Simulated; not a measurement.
**Question.** Each is relaxed and computed with PBEsol (plane waves, PAW). Which is the only metal?
(A) ReC, P-6m2 (Re on 1a, C on 1f)
(B) B4C, Cm (Pearson symbol mS30)
(C) SiCO4, I-4 (Si on 2a, C on 2c, O on 8g)
(D) SnC, zinc blende

**Answer.** A, ReC, P-6m2 (Re on 1a, C on 1f). ReC: metal; SiCO4: gap 6.96 eV (indirect); SnC: gap 0.77 eV (direct); B4C: gap 2.82 eV (indirect). Typed or built starts, not in the databases checked: SiCO4, I-4 (Si on 2a, C on 2c, O on 8g); SnC, zinc blende. Standing as an ambient phase not checked: ReC, P-6m2 (Re on 1a, C on 1f); B4C, Cm (Pearson symbol mS30). All cells were relaxed under the symmetry of their starts (and spin orders); stability against distortions was not tested throughout. Rows with no word on spin ran without spin polarisation. Scalar-relativistic: spin–orbit coupling is off unless named, which matters more the heavier the elements.

Potentials: the earlier of the program's two PAW sets. The files were generated under PBE; for other functionals the program regenerates the frozen cores, and for LDA and PBEsol the local potential too.
